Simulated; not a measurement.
## NaY3Al3Ge2: settings compared

The command:

```bash
dft run input.yaml --threads 1 --pin off --max-ram 2560MiB --backend cpu --events-out ev --progress --plain --runs-dir out
```

Input:

```yaml
crystal:
  lattice:
    - [7.149454, 0.0, 0.0]
    - [0.0, 7.149454, 0.0]
    - [0.0, 0.0, 4.276954]
  atoms:
    - { symbol: Al, position: [0.2268, 0.0, 0.5] }
    - { symbol: Al, position: [0.7732, 0.7732, 0.5] }
    - { symbol: Al, position: [0.0, 0.2268, 0.5] }
    - { symbol: "Y", position: [0.5963, 0.0, 0.0] }
    - { symbol: "Y", position: [0.4037, 0.4037, 0.0] }
    - { symbol: "Y", position: [0.0, 0.5963, 0.0] }
    - { symbol: Ge, position: [0.33333, 0.66667, 0.5] }
    - { symbol: Ge, position: [0.66667, 0.33333, 0.5] }
    - { symbol: Na, position: [0.0, 0.0, 0.0] }
  symmetry: { tolerance: 0.0003 }
kpoints:
  mp_grid: { grid: [3, 3, 4], shift: [0, 0, 0] }
magnetization:
  spin_polarized: false
scf:
  occupations: { method: fermi_dirac, width: 0.0193 }
hamiltonian:
  pseudopotentials: { kind: paw }
  xc: r2scan
basis:
  ecutwfc: 500
output:
  forces: true
  stress: true
  eigenvalues: true
```


Output of this run (shortened):

```
Pseudopotentials: kind: paw
Pseudopotential: Al, paw, valence charge 3, recommended cutoff 500 eV (meta_gga), Al.paw
Pseudopotential: Y, paw, valence charge 11, recommended cutoff 500 eV (meta_gga), Y.paw
Pseudopotential: Ge, paw, valence charge 14, recommended cutoff 500 eV (meta_gga), Ge.paw
Pseudopotential: Na, paw, valence charge 9, recommended cutoff 500 eV (meta_gga), Na.paw
Functional definition: r2SCAN
  exchange = r2scan_x(k0 = k0, k1 = k1, a1 = a1)
  correlation = r2scan_c
Crystal: 9 atoms, lattice volume = 218.615 Å³
Basis set: ecut = 500 eV, 5519 PW (Γ), exchange–correlation on 216×216×128 points (64 copies of the dense FFT grid, shifted against one another)
Bands: 49, of which v1, the nominal top of the filled ones, is band 40 counted from 1 (39 counted from 0)
[… 15 lines left out …]
Initial density: superposition of atomic densities (neutral atoms: chi_scale 0, normalization atom), corrected by the library's trained network
Functional: x = r2scan, c = r2scan; τ floored in thin density (d = 2e-4 eV/Å³)
SCF iter   1: F=—  HF=-23293.902246 eV  Δρ=7.11e-3  dr2=2.56e-1  dr2_τ=2.51e-2
SCF iter   2: F=—  HF=-23293.986461 eV  Δρ=3.58e-3  dr2=5.11e-2  dr2_τ=1.60e-3  defer=35
SCF iter   3: F=—  HF=-23293.984186 eV  Δρ=1.58e-3  dr2=7.97e-3  dr2_τ=2.95e-4  defer=35
SCF iter   4: F=—  HF=-23293.984840 eV  Δρ=5.59e-4  dr2=1.24e-3  dr2_τ=2.43e-5  defer=35
SCF iter   5: F=—  HF=-23293.984963 eV  Δρ=2.05e-4  dr2=1.90e-4  dr2_τ=6.27e-6  defer=35
SCF iter   6: F=—  HF=-23293.985019 eV  Δρ=7.02e-5  dr2=1.78e-5  dr2_τ=3.03e-7  defer=35
SCF iter   7: F=—  HF=-23293.985201 eV  Δρ=2.22e-5  dr2=1.97e-6  dr2_τ=8.82e-8  defer=35
SCF iter   8: F=—  HF=-23293.985202 eV  Δρ=8.42e-6  dr2=1.56e-7  dr2_τ=2.91e-9  defer=35
SCF iter   9: F=-23293.985202 eV  HF=-23293.985202 eV  Δρ=2.51e-6  dr2=2.40e-8  dr2_τ=4.09e-10
SCF 1 converged in 9 iterations: F = -23293.985202 eV  dr2 = 2.40e-8
SCF converged after 9 iterations
Free energy (F): -23293.985202 eV
Harris-Foulkes:  -23293.985202 eV  (|F-HF|=7.32e-9)
Internal energy: -23293.971022 eV  (E = F + TS)
E sigma→0 (E₀):  -23293.978112 eV
Entropy (-TS):   -0.014180 eV (-1.576 meV/atom)
Fermi energy:    7.917671 eV
--- Per-component energies (eV) ---
  E_band       = -913.570870
  E_kinetic    = 1321.128073
  E_local      = -8897.763945  (includes V_loc(G=0)·N_el)
  E_nonlocal   = 1135.364741
  E_hartree    = 3639.869568
  E_xc         = -785.937999
  E_vxc        = -945.445768  (∫ρ·V_xc dr)
  E_paw        = -14278.289919  (= ΣΔE_a)
  E_vpaw       = -858.780493  (= ΣTr[D̂ρ^β])
  E_aug_tail   = 0.000038  (compensation charges beyond the density's cutoff)
  E_vtau       = 52.187846  (kinetic-family band-sum trace: ∫τ·v_τ [+ j·A + Jᵃ·Aᵃ] dr)
  E_ewald      = -5425.501595
  E_core_change = -2.839983  (= ΣΔE_core)
  E_smearing   = -0.014180  (= −TS)
  Σ components = -23293.985202   (vs F -23293.985202, Δ=0.00e0)
--- Forces (eV/Å), atoms counted from 1 ---
  atom   1  Al     2.667729    -1.070103     0.000000
[… 3 lines left out …]
  atom   5  Y     -0.303152    -0.303152     0.000000
  atom   6  Y     -0.080516    -1.265539     0.000000
  atom   7  Ge    -0.142233     0.593003     0.000000
  atom   8  Ge     0.593003    -0.142233     0.000000
  atom   9  Na     0.148337     0.148337     0.000000
  max |Σ_I F_I| component: 2.16e-5 eV/Å
--- Stress (GPa, compression-positive) ---
        1.907631      -9.864285       0.000000
       -9.864285       1.907631       0.000000
        0.000000       0.000000       0.689157
  P = ⅓ Tr σ = 1.5015 GPa (15.015 kbar)
```

The same input was run again with these changes:

1. `scf.lower_state_search` default → light
2. `hamiltonian.dispersion` default → d3bjatm
3. `scf.convergence.dr2_threshold` default → 1.0e-11; `kpoints.mp_grid.grid` [3, 3, 4] → [1, 1, 1]
4. `hamiltonian.xc` r2scan → gga; `scf.max_iter` default → 60

| run | end | SCF iterations | P (GPa) | max force component (eV/Å) | moment (μB) | ΔE(σ→0) (meV/atom) |
| --- | --- | --- | --- | --- | --- | --- |
| base | converged | 9 | 1.50 | 2.668 | – | 0 |
| 1 | converged | 9 | 1.50 | 2.668 | – | 0.00 |
| 2 | converged | 9 | 0.76 | 2.669 | – | – |
| 3 | converged | 16 | 1.94 | 2.519 | – | 284.45 |
| 4 | input refused | 0 | – | – | – | – |

Energies are compared only where functional, datasets, charge and starting cell are the same.

Not properties of the system: run 3 (too coarse or loose: `kpoints.mp_grid.grid` = [1, 1, 1]).

Caveats of the base run: no moments, though an odd count or open d shells may carry them; the k mesh is coarse if the cell is a metal.

The base run ran for 14 s on 1 thread of AMD EPYC 9R14 (Zen 4) (shared host), peak memory 0.9 GiB, from the program's own first density.
